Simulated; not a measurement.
MgO (rock salt, Fm-3m) at seven volumes, PBEsol (plane waves, PAW), scaled uniformly. One row is withheld.

| V (Å³/atom) | P (GPa) | gap on the k-mesh (eV) |
|---|---|---|
| 8.513 | 18.04 | 5.58 |
| 8.794 | ? | ? |
| 9.074 | 5.11 | 4.92 |
| 9.355 | 0.00 | 4.62 |
| 9.635 | -4.38 | 4.34 |
| 9.916 | -8.13 | 4.08 |
| 10.197 | -11.36 | 3.84 |

Problem. Fit the shown pressures and predict the withheld one.

Solution. P = (3/2)B₀(x^(7/2) − x^(5/2))[1 + (3/4)(B′ − 4)(x − 1)] with x = (V₀/V)^(2/3). Least squares on the six rows gives V₀ = 9.355 Å³/atom, B₀ = 157 GPa, B′ = 4.13. At V = 8.794, x = 1.0421 and P = 11.03 GPa. The run itself gave 11.07 GPa.

Problem. Do the same for the gap.

Solution. A parabola in y = ln(V/V₀) gives E_g = 4.62 + (-9.6)y + (6)y² eV; at y = -0.0618 that is 5.24 eV. The run gave 5.24 eV.

Symmetry was held in the PBEsol relaxation.

Potentials: the later of the program's two PAW sets.
